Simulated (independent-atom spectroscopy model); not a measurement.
# X-ray reflectivity of ZrN / Ti / SiC / TaN / GaAs

Simulated: specular X-ray reflectivity by Parratt recursion with Névot-Croce roughness and Henke factors; no beam divergence or background; θ is the grazing angle of incidence, not 2θ. Photon energy 10000 eV; layers from the top.

```csv
layer,density (g/cm³),thickness (nm),roughness of its top (nm)
ZrN,7.05,3.31,0.35
Ti,4.43,3.54,0.48
SiC,3.17,52.9,0.43
TaN,12.68,26.2,0.68
GaAs,5.32,substrate,0.75
```

```csv
θ (°),log₁₀ R
0.06,-0.01
0.07,-0.01
0.08,-0.01
0.09,-0.01
0.1,-0.01
0.11,-0.02
0.12,-0.02
0.13,-0.02
0.14,-0.02
0.15,-0.02
0.16,-0.03
0.17,-0.03
0.18,-0.03
0.19,-0.04
0.2,-0.05
0.21,-0.09
0.22,-0.11
0.23,-0.19
0.24,-0.29
0.25,-0.12
0.26,-0.29
0.27,-0.58
0.28,-0.15
0.29,-0.20
0.3,-0.63
0.31,-0.50
0.32,-0.22
0.33,-0.29
0.34,-0.77
0.35,-1.02
0.36,-0.52
0.37,-0.53
0.38,-0.82
0.39,-1.96
0.4,-1.29
0.41,-0.83
0.42,-0.87
0.43,-1.26
0.44,-2.21
0.45,-2.00
```

The reflectivity stays below one half from 0.34° on. Away from its ends the grid shows 6 minima deeper than 0.02 in log₁₀ R, and log₁₀ R is -2.0 at 0.45°.
